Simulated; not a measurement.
Data:

TiCo:
```
TiCo
1.0
    2.98868     0.00000     0.00000
    0.00000     2.98868     0.00000
    0.00000     0.00000     2.98868
Ti Co
1 1
Direct
  0.00000   0.00000   0.00000
  0.50000   0.50000   0.50000
```
The run is spin-polarised.

This is the r²SCAN-relaxed structure.

Question: All from DFT-r²SCAN with PAW potentials, unless another level is named. Give the magnetic order.

Answer: ferrimagnetic.

Space group Pm-3m (CsCl type). The r²SCAN relaxation kept the symmetry of its start, as lowered by the spin order. Magnetic state: ferrimagnetic, chosen from 4 collinear starts compared on coarse meshes (ties went to the first, and starts can fall back to one state), not a proven ground state. Other orbital occupations within this spin state were not tried. For itinerant 3d metals, meta-GGAs of the SCAN family and hybrids are commonly reported to give too large moments.

Potentials: the later of the program's two PAW sets.
